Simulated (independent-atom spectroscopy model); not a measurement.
X-ray fluorescence of PI₃

Material: PI₃, density 3.905 g/cm³ (from a DFT-relaxed cell). Simulated primary fluorescence of a thick homogeneous sample (Sherman equation, xraylib cascade cross sections); no secondary enhancement or detector response. Only a fixed set of main lines is modelled (Kα, Kβ; from Sc Lℓ, Lη, Lα, Lβ1-4,6,15, Lγ1-3; from Gd Mα and Mβ, which are rough), and Siegbahn partners within 80 eV are merged at their weighted mean. Lines under 1 keV or 0.3 % are left out.

Conditions: 40 keV photons, incidence 45°, take-off 45° from the surface.

```
energy (keV)  assignment  relative intensity  depth (μm)
       3.936     I Lα1,2                0.71         4.4
       4.221       I Lβ1                0.44         5.2
      28.317       I Kα2                53.4          61
      28.612       I Kα1               100.0          61
      32.276     I Kβ1,3                31.5          67
      33.047       I Kβ2                 6.4          68
```

The depth is the 1/e sampling depth of each line in this geometry.

No peak is listed for P: its lines are not excited, lie outside the range or fall under the cut.
